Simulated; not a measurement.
A comparison from first-principles data. Write poles want the highest saturation polarisation; a perpendicular memory layer wants a low one, since shape anisotropy grows as its square.

The reference row is hcp Co. All rows are magnetic metals at this level.

Methods, by column: net moment, volume per atom: PBEsol, relaxed cell.

Runs started from generated or typed cells of the structure named: bcc Fe; hcp Co. Not checked to be the ambient phase: Fe3Ga (Cu3Au type); ZrFe2 (Fd-3m, cF24); MnZn (CsCl type). Magnetic states: Fe3Ga (Cu3Au type) ferromagnetic, the lowest of the collinear orders tried; bcc Fe ferromagnetic, the lowest of the collinear orders tried; ZrFe2 (Fd-3m, cF24) ferrimagnetic, the lowest of the collinear orders tried; MnZn (CsCl type) ferromagnetic, the lowest of the collinear orders tried; hcp Co ferromagnetic, the lowest of the collinear orders tried; MnSi ferromagnetic, the lowest of the collinear orders tried. Spin–orbit coupling is left out unless named.

| crystal | net moment (μB/atom) | V (Å³/atom) | Cr, Mn, Fe, Co and Ni share (%) |
|---|---|---|---|
| Fe3Ga (Cu3Au type) | 1.71 | 11.65 | 75 |
| bcc Fe | 2.08 | 10.81 | 100 |
| ZrFe2 (Fd-3m, cF24) | 0.97 | 13.82 | 67 |
| MnZn (CsCl type) | 1.39 | 12.67 | 50 |
| hcp Co, reference | 1.57 | 10.37 | 100 |
| MnSi (P2₁3) | 0.45 | 11.16 | 50 |

Definitions used: μ₀M_s = 11.65 T × moment/V; thin-film shape anisotropy (μ₀M_s)²/2μ₀ = 0.3979 × (μ₀M_s)²; M_s = μ₀M_s/μ₀ = 795.8 kA/m per tesla.

Question: From the table, find saturation polarisation, shape anisotropy and M_s for MnSi.

Answer: 
- μ₀M_s = 11.65 × 0.45/11.16 = 0.470 T
- shape anisotropy: 0.3979 × 0.470² = 0.088 MJ/m³
- M_s: 795.8 × 0.470 = 374 kA/m

Question: Put the candidates in order of saturation polarisation, highest first.

Answer: The same steps for every row:

| crystal | μ₀M_s (T) | shape anisotropy (MJ/m³) | M_s (kA/m) |
|---|---|---|---|
| Fe3Ga (Cu3Au type) | 1.710 | 1.2 | 1360 |
| bcc Fe | 2.242 | 2.0 | 1780 |
| ZrFe2 (Fd-3m, cF24) | 0.818 | 0.27 | 651 |
| MnZn (CsCl type) | 1.278 | 0.65 | 1020 |
| hcp Co, reference | 1.764 | 1.2 | 1400 |
| MnSi (P2₁3) | 0.470 | 0.088 | 374 |

By saturation polarisation (highest first): bcc Fe (2.242 ± 0.092), hcp Co (1.764 ± 0.073) ≈ Fe3Ga (Cu3Au type) (1.710 ± 0.071), MnZn (CsCl type) (1.278 ± 0.053), ZrFe2 (Fd-3m, cF24) (0.818 ± 0.034), MnSi (0.470 ± 0.019). The ± follows from allowances picked for this note (net moment 4 %, volume per atom 1 %), carried to first order and added in quadrature; ≈ joins neighbours closer than their two ± added in quadrature.

Moments are spin-only and for 0 K, and no ordering temperature is computed, so some rows may not be ordered at room temperature. Where several phases of a formula are at hand, those over 0.1 eV/atom above the lowest were not drawn (by r²SCAN where it compared them, else by the largest value; a layered or molecular lowest phase counts only with a dispersion term); other phases could lie lower still. The rows are a sample of familiar magnets and of other metals with μ₀M_s over 0.8 T and half their atoms or more magnetic. Limits of the draw: over 0.1 μB an atom, familiar magnets or orders found lowest among those tried. As a rule kept out of such tables: 4f compounds, cells found unstable in the tests at hand, cells close to a higher symmetry, and runs set to a pressure or over 12 % in volume from the crystal's fullest run.
